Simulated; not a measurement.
W2CO2:
```
CELL_PARAMETERS angstrom
      2.85847     0.00000     0.00000
     -1.42924     2.47551     0.00000
      0.00000     0.00000    37.00000
ATOMIC_POSITIONS crystal
  O  0.00000 0.00000 0.42942
  W  0.66667 0.33333 0.46231
  C  0.00000 0.00000 0.50000
  W  0.33333 0.66667 0.53769
  O  0.00000 0.00000 0.57058
```
Free-standing layer in the xy plane with vacuum along z and no interaction between images.

Relaxed with r²SCAN+D4. Special points in fractions of this cell's reciprocal vectors: Γ (0.000, 0.000, 0.000); M (0.500, 0.000, 0.000); K (0.333, 0.333, 0.000).

**Question.** List the band energies nearest the Fermi level at these points for the unnamed program at the r²SCAN+D4 level (PAW).

**Answer.** In eV from the Fermi level; about four levels below and three above (degenerate sets whole), none deeper than 8.9 eV; points with the same levels are listed once.

```csv
k,below,above
Γ,-3.04 -3.04 -2.46 -0.49,0.03 0.03 1.37
M,-2.84 -2.54 -1.92 -0.16,3.05 3.15 4.25
K,-4.51 -4.51 -3.76 -0.73 -0.73,2.15 2.15 4.37
```

Space group P-3m1 (M2XT2 MXene (hcp sites)-type). The layer was typed in or built on a layer type; whether it exists free-standing was not checked. The cell was relaxed with r²SCAN+D4 under the symmetry of its start; its stability against distortions is not shown here. No spin polarisation was allowed. No Hubbard U is applied. A small band overlap can be real or an error of a semilocal functional. Spin–orbit coupling is left out wherever it is not named.

Potentials: the later of the program's two PAW sets.
